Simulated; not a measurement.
# Screening candidate structures of Cd₃Te₂

Computed with DFT PBE, scalar-relativistic, plane waves, PAW. The screen uses 420 eV, coarse Γ-centred meshes (up to 0.6 Å⁻¹ on the start cell), Gaussian smearing of 0.2 eV, tolerances of 0.08 eV/Å and 0.8 GPa and 16 steps at most, with the symmetry of each start kept. No spin polarisation. Energies are free energies per atom, good to about 0.1 eV/atom between metallic cells, end volumes are rough, and groups of ends are read at 0.1 Å.

The candidates are structure types from databases with the species swapped, cells proposed by chemical analogy and random cells on Wyckoff sites, with guessed sizes.

```
 #                     made from                 sites  V start (Å³/atom)
 1  proposed by analogy (I4/mmm)      Cd 2a, 4e; Te 4e               26.9
 2           random sites (R-3m)          Cd 9e; Te 6c               32.5
 3           random sites (Cmmm)      Cd 4k, 2d; Te 4f               28.2
 4        Sn3Pt2 cell (P6_3/mmc)      Cd 2b, 4f; Te 4f               25.6
 5   proposed by analogy (P-4m2)      Cd 2f, 1a; Te 2g               33.3
 6           random sites (R-3m)          Cd 9d; Te 6c               34.3
 7    proposed by analogy (R-3m)      Cd 6c, 3a; Te 6c               26.9
 8          random sites (Pm-3m)      Cd 3c; Te 1b, 1a               33.6
 9           random sites (P4mm)  Cd 2c, 1b; Te 1b, 1a               34.8
10          random sites (P-62m)      Cd 3f; Te 1a, 1b               32.2
11         random sites (I4/mmm)      Cd 4d, 2b; Te 4e               29.7
12          random sites (I-4m2)  Cd 4f, 2a; Te 2d, 2b               31.0
13         Ti3C2 cell (P6_3/mmc)      Cd 4f, 2a; Te 4f               25.4
14            Tl2F3 cell (Pm-3m)      Cd 3d; Te 1b, 1a               28.3
15         random sites (P4/mmm)      Cd 2f, 1b; Te 2e               27.7
16          random sites (P-6m2)  Cd 2g, 1d; Te 1a, 1e               34.5
17            Cu3Te2 cell (P4mm)  Cd 2c, 1a; Te 1a, 1b               25.7
18          random sites (I-43m)         Cd 12d; Te 8c               34.1
19         random sites (I4/mmm)      Cd 4c, 2a; Te 4e               34.2
20         random sites (I4/mmm)      Cd 2b, 4c; Te 4e               31.3
21         random sites (P6/mmm)          Cd 3f; Te 2c               27.2
22              Ni3S2 cell (R32)          Cd 9e; Te 6c               24.8
23   proposed by analogy (P-3m1)      Cd 2d, 1a; Te 2d               26.9
24  proposed by analogy (P4/mbm)      Cd 4h, 2a; Te 4g               26.9
25            P2Rh3 cell (P-4m2)      Cd 1a, 2g; Te 2g               24.3
26   proposed by analogy (Pn-3m)          Cd 6d; Te 4b               27.0
```

**Question.** Rank the ends, and say which starts fall together.

**Answer.** The lowest end has space group P-4m2 (No. 115) and 41.0 Å³/atom; only candidate 5 reaches it. The lowest start before relaxing, candidate 7, ends close behind. 5 other ends lie within 0.1 eV/atom of it, so the top isn't resolved yet.

| # | E start (eV/atom) | E end (eV/atom) | end group | V end (Å³/atom) | finished | same end as |
| --- | --- | --- | --- | --- | --- | --- |
| 5 | 0.27 | 0.00 | P-4m2 | 41.0 | yes | - |
| 13 | 0.73 | 0.01 | P6_3/mmc | 31.6 | yes | - |
| 4 | 0.37 | 0.06 | P6_3/mmc | 34.0 | yes | - |
| 23 | 0.16 | 0.07 | P-3m1 | 33.0 | yes | - |
| 7 | 0.14 | 0.07 | R-3m | 29.1 | yes | - |
| 9 | 0.52 | 0.08 | P4mm | 34.7 | yes | - |
| 17 | 0.37 | 0.10 | P4mm | 35.2 | yes | 9 |
| 25 | 0.40 | 0.13 | P-4m2 | 30.5 | yes | - |
| 22 | 0.49 | 0.14 | R32 | 32.1 | yes | - |
| 26 | 0.43 | 0.14 | Pn-3m | 34.8 | yes | - |
| 24 | 0.57 | 0.15 | P4/mbm | 32.7 | yes | - |
| 11 | 0.46 | 0.24 | I4/mmm | 32.3 | yes | - |
| 18 | 0.29 | 0.25 | I-43m | 29.7 | yes | - |
| 6 | 0.48 | 0.30 | R-3m | 28.0 | yes | - |
| 1 | 0.31 | 0.31 | I4/mmm | 26.9 | yes | - |
| 20 | 0.57 | 0.34 | I4/mmm | 30.1 | yes | - |
| 19 | 0.53 | 0.34 | I4/mmm | 30.2 | yes | 20 |
| 12 | 0.94 | 0.37 | I-4m2 | 30.3 | yes | - |
| 2 | 0.51 | 0.39 | R-3m | 41.1 | yes | - |
| 15 | 1.48 | 0.41 | P4/mmm | 40.9 | yes | - |
| 8 | 0.47 | 0.47 | Pm-3m | 34.9 | yes | - |
| 14 | 0.64 | 0.47 | Pm-3m | 34.4 | yes | 8 |
| 3 | 2.99 | 0.48 | Cmmm | 52.2 | yes | - |
| 21 | 17.04 | 0.49 | P6/mmm | 67.8 | stopped early | - |
| 10 | 5.78 | 0.50 | P6/mmm | 40.1 | stopped early | - |
| 16 | 0.81 | 0.51 | P-6m2 | 41.0 | yes | - |

Energies count from the lowest end; groups are read at 0.1 Å. Cells stopped early, at the step cap or the time limit, are upper bounds. Ends are matched loosely, so a merged end can be a slightly distorted copy, and ends listed apart can be strained forms of one structure.

Spin–orbit coupling, which can matter for Te, is left out. The runs shown took about 30 CPU minutes on Arm Neoverse V2, a shared host. Some candidate types were left out of the draw beforehand, so a known form may be missing.
